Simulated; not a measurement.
**Settings compared: Ba₂AuO₂F₂**

Launch command:

```bash
dft run input.yaml --threads 1 --pin off --max-ram 2560MiB --backend cpu --events-out ev --progress --plain --runs-dir out
```

Input:

```yaml
crystal:
  lattice:
    - [0.0, 4.232132, 0.0]
    - [4.232132, 0.0, 0.0]
    - [2.116066, 2.116066, -7.179586]
  atoms:
    - { symbol: F, position: [0.75, 0.25, 0.5] }
    - { symbol: F, position: [0.25, 0.75, 0.5] }
    - { symbol: Ba, position: [0.3652, 0.3652, 0.2696] }
    - { symbol: Ba, position: [0.6348, 0.6348, 0.7304] }
    - { symbol: O, position: [0.5, 0.0, 0.0] }
    - { symbol: O, position: [0.0, 0.5, 0.0] }
    - { symbol: Au, position: [0.0, 0.0, 0.0] }
  symmetry: { tolerance: 0.0003 }
kpoints:
  mp_grid: { grid: [5, 5, 5], shift: [0, 0, 0] }
magnetization:
  spin_polarized: false
scf:
  occupations: { method: fermi_dirac }
hamiltonian:
  pseudopotentials: { kind: paw }
  xc: pbe
basis:
  ecutwfc: 420
output:
  forces: true
  stress: true
  eigenvalues: true
```

Origin of the cell: a known structure type with other elements, at an estimated volume, so it need not be a known compound.

The smearing width isn't typed, so it takes its default of 0.1 eV.

Output of this run (shortened):

```
SCF iter   1: F=—  HF=-27806.590793 eV  Δρ=2.42e-3  dr2=3.63e-3
SCF iter   2: F=—  HF=-27806.591225 eV  Δρ=1.30e-3  dr2=1.00e-3  defer=1
SCF iter   3: F=—  HF=-27806.591513 eV  Δρ=4.52e-4  dr2=2.36e-4
SCF iter   4: F=—  HF=-27806.591494 eV  Δρ=1.31e-4  dr2=4.25e-5
SCF iter   5: F=—  HF=-27806.591489 eV  Δρ=8.50e-5  dr2=1.05e-5
SCF iter   6: F=—  HF=-27806.591491 eV  Δρ=4.89e-5  dr2=2.36e-6
SCF iter   7: F=—  HF=-27806.591490 eV  Δρ=1.09e-5  dr2=1.21e-7
SCF iter   8: F=-27806.591490 eV  HF=-27806.591490 eV  Δρ=7.33e-6  dr2=6.56e-8
SCF 1 converged in 8 iterations: F = -27806.591490 eV  dr2 = 6.56e-8
SCF converged after 8 iterations
Free energy (F): -27806.591490 eV
Harris-Foulkes:  -27806.591490 eV  (|F-HF|=3.85e-8)
Internal energy: -27806.576583 eV  (E = F + TS)
E sigma→0 (E₀):  -27806.584037 eV
Entropy (-TS):   -0.014907 eV (-2.130 meV/atom)
Fermi energy:    9.690258 eV
--- Per-component energies (eV) ---
  E_band       = -478.530991
  E_kinetic    = 1705.951305
  E_local      = -5684.464763  (includes V_loc(G=0)·N_el)
  E_nonlocal   = 431.287747
  E_hartree    = 2323.238898
  E_xc         = -874.483161
  E_vxc        = -943.260986  (∫ρ·V_xc dr)
  E_paw        = -20873.939341  (= ΣΔE_a)
  E_vpaw       = -634.540767  (= ΣTr[D̂ρ^β])
  E_aug_tail   = 0.010134  (compensation charges beyond the density's cutoff)
  E_ewald      = -4834.177402
  E_smearing   = -0.014907  (= −TS)
  Σ components = -27806.591490   (vs F -27806.591490, Δ=0.00e0)
--- Forces (eV/Å), atoms counted from 1 ---
  atom   1  F      0.000000     0.000000     0.000000
  atom   2  F      0.000000     0.000000     0.000000
  atom   3  Ba     0.000000     0.000000    -0.119718
  atom   4  Ba     0.000000     0.000000     0.119718
  atom   5  O      0.000000     0.000000     0.000000
  atom   6  O      0.000000     0.000000     0.000000
  atom   7  Au    -0.000000     0.000000     0.000000
  max |Σ_I F_I| component: 0.0 eV/Å
--- Stress (GPa, compression-positive) ---
        4.340244       0.000000       0.000000
        0.000000       4.340244       0.000000
        0.000000       0.000000      -2.197628
  P = ⅓ Tr σ = 2.1610 GPa (21.610 kbar)
```

The same input was run again with these changes:

1. `kpoints.mp_grid.grid` [5, 5, 5] → [4, 4, 4]; `scf.lower_state_search` default → standard
2. `hamiltonian.hubbard` default → { sites: [{ species: Au, l: d, u_eff: 8.0 }], double_counting: fll }; `accuracy` default → low; `hamiltonian.dispersion` default → d3bjatm
3. `scf.initial_density.chi_scale` default → 0.3; `basis.ecutwfc` 420 → "300 eV"
4. `basis.ecutrho_ratio` default → 0; `scf.max_iter` default → 100

```csv
run,end,SCF iterations,P (GPa),max force component (eV/Å),moment (μB),ΔE(σ→0) (meV/atom)
base,converged,8,2.16,0.120,–,0
1,converged,7,2.15,0.137,–,-11.00
2,converged,11,2.20,0.017,–,–
3,converged,14,2.03,0.170,–,336.29
4,input refused,0,–,–,–,–
```

Energies are compared only where functional, datasets, charge and starting cell are the same.

Not properties of the system: run 1 (too coarse or loose: `kpoints.mp_grid.grid` = [4, 4, 4]), run 2 (too coarse or loose: `accuracy` = low), run 3 (too coarse or loose: `basis.ecutwfc` = "300 eV").

Caveats of the base run: no moments, though an odd count or open d shells may carry them; no spin-orbit coupling, though heavy elements are present; the k mesh is coarse if the cell is a metal.

Run 3: the cutoff lies below the datasets' advice.

Time of the base run: 6.2 s on 1 thread of Intel(R) Xeon(R) Platinum 8259CL CPU @ 2.50GHz (Skylake/Cascade Lake), with other jobs on the host, peak memory 0.56 GiB, from the program's own first density.
